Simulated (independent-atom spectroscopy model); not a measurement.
**X-ray reflectivity of Sc / C / ZnSe / CaF₂ / SiO₂**

Calculated: specular X-ray reflectivity by Parratt recursion with Névot-Croce roughness and Henke factors; no beam divergence or background; θ is the grazing angle of incidence, not 2θ. Photon energy 8047.8 eV; layers from the top.

```
layer  density (g/cm³)  thickness (nm)  roughness of its top (nm)
   Sc             2.88             7.4                       0.41
    C             1.93            6.48                       0.13
 ZnSe             5.08            34.2                        0.5
 CaF₂             3.08            3.17                       0.47
 SiO₂              2.2       substrate                       0.79
```

| θ (°) | log₁₀ R |
| --- | --- |
| 0.07 | -0.02 |
| 0.09 | -0.03 |
| 0.11 | -0.03 |
| 0.13 | -0.04 |
| 0.15 | -0.05 |
| 0.17 | -0.06 |
| 0.19 | -0.07 |
| 0.21 | -0.09 |
| 0.23 | -0.12 |
| 0.25 | -0.18 |
| 0.27 | -0.28 |
| 0.29 | -0.33 |
| 0.31 | -0.39 |
| 0.33 | -1.08 |
| 0.35 | -0.69 |
| 0.37 | -0.86 |
| 0.39 | -1.34 |
| 0.41 | -1.20 |
| 0.43 | -1.23 |
| 0.45 | -1.65 |
| 0.47 | -2.29 |
| 0.49 | -2.18 |
| 0.51 | -2.34 |
| 0.53 | -3.11 |
| 0.55 | -3.07 |
| 0.57 | -2.81 |
| 0.59 | -3.02 |
| 0.61 | -2.86 |
| 0.63 | -2.51 |
| 0.65 | -2.41 |
| 0.67 | -2.53 |
| 0.69 | -2.78 |
| 0.71 | -2.92 |
| 0.73 | -2.92 |
| 0.75 | -3.03 |
| 0.77 | -3.44 |
| 0.79 | -4.67 |
| 0.81 | -4.20 |
| 0.83 | -3.75 |
| 0.85 | -3.78 |

The reflectivity stays below one half from 0.29° on. Away from its ends the grid shows 6 minima deeper than 0.02 in log₁₀ R, and log₁₀ R is -3.8 at 0.85°.
